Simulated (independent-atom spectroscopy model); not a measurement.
Calculated for a thin film: kinematic factor at the mean atomic weight, Rutherford cross section in the laboratory frame with L'Ecuyer screening, area = atoms × cross section. Energy loss, isotope splitting and nuclear resonances are left out, resolution is ideal, and atoms about as light as the ion give no peak. Conditions: 1 MeV ⁴He ions, scattering angle 170°.

Question: Which composition gives this spectrum?

| energy (keV) | relative intensity |
| --- | --- |
| 566 | 3.8 |
| 803 | 20.2 |
| 836 | 100.0 |

In this model the signal per atom, relative to the largest, is 0.125 for the peak at 566, 0.674 for the peak at 803, 1.00 for the peak at 836.

A. Y₁₀Si₄Ge
B. Y₁₀Si₂Ge
C. Y₁₀Si₃Ge₃
D. Y₁₀Si₃Ge₄

Answer: C. Assignments: 566 Si, 803 Ge, 836 Y. Intensity over signal per atom gives Si 3.8/0.125 ≈ 30, Ge 20.2/0.674 ≈ 30, Y 100.0/1.00 ≈ 100, in the ratio 3 : 3 : 10.
